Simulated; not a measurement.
A relaxed structure of HgSe is spoiled in several ways and relaxed again each time (noise and exchanges are one random draw each; squeezed and stretched starts keep its symmetry, which their runs cannot lower; pressure is positive under compression). Method: PBEsol (plane waves to 420 eV, PAW, scalar-relativistic).

Space group F-43m (No. 216); a = 6.133 Å, b = 6.133 Å, c = 6.133 Å, α = 90.00°, β = 90.00°, γ = 90.00°

```tsv
atom	site	symmetry	x	y	z
Se	4d	-43m	0.7500	0.7500	0.7500
Hg	4a	-43m	0.0000	0.0000	0.0000
```
(The calculation used a cell of 2 atoms; values per cell refer to that cell.)

```tsv
change	first pressure (GPa)	first V (Å³/atom)	released (eV/atom)	moves	outcome	final group	E − E(parent) (eV/atom)
deformed by the Cartesian strain tensor (xx, yy, zz, yz, xz, xy) = (0.014, -0.047, 0.013, 0.113, 0.052, 0.027)	7	27.77	0.28	7	returns to the parent	F-43m	0.00
with every coordinate shifted by Gaussian noise of σ = 0.3 Å	3	28.84	0.14	4	returns to the parent	F-43m	0.00
stretched uniformly to 130 % of its volume	-7	37.49	0.24	6	returns to the parent	F-43m	0.00
```

First-step values come from each run's starting, coarser k-mesh (7×7×7, 6×6×6). The runs use different k-meshes, so differences are rounded accordingly. No spin polarisation in the result.
